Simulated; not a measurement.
MoCl5:
```xyz
12
Lattice="-6.0994 0.0000 0.0000 -3.0206 2.6848 8.4388 -2.8899 5.9388 0.0000" Properties=species:S:1:pos:R:3 pbc="T T T"
Mo   -10.5149     7.8417     6.0451
Mo    -1.4951     0.7819     2.3937
Cl    -6.6324     2.6317     3.8451
Cl    -5.3776     5.9919     4.5938
Cl    -8.6443     5.5570     3.0111
Cl    -3.3657     3.0666     5.4277
Cl    -6.6617     3.6515     7.0979
Cl    -5.3483     4.9720     1.3409
Cl    -6.6173     1.6266     0.5367
Cl    -5.3927     6.9969     7.9022
Cl    -8.7027     6.4898     6.2301
Cl    -3.3073     2.1338     2.2087
```
The run started spin-polarised and ended ferromagnetic.

This is the r²SCAN+D4-relaxed structure. Tensor components refer to the Cartesian frame of this cell.

All from plane-wave PAW r²SCAN+D4, unless another level is named. Give the hole effective mass.

2.3, 3.2, 6.6 mₑ (principal values).

Next, the smallest direct gap on the standard path?

0.32 eV.

Give the electron effective mass.

1.1, 3.6, 9.9 mₑ (principal values).

Next, the weight of the valence-edge state by species (Voronoi cells)?

Mo 52 %, Cl 48 %.

Next, the conduction-band minimum?

off the standard path, at k = (-0.021, 0.427, 0.125).

Space group P-1. The first step of the workflow began from a Materials Project structure, measured or hypothetical; the Crystallography Open Database files this formula in space group No. 2, but the cells were not matched. Its standing as an ambient phase is unchecked. Symmetry was held in the r²SCAN+D4 relaxation; its stability against distortions is not shown here. The final state is ferromagnetic, chosen from 2 collinear starts compared on coarse meshes (ties went to the first, and starts can fall back to one state), not a proven ground state. Other orbital occupations within this spin state were not tried. No Hubbard U is applied. Spin–orbit coupling is left out wherever it is not named.

Potentials: the later of the program's two PAW sets.
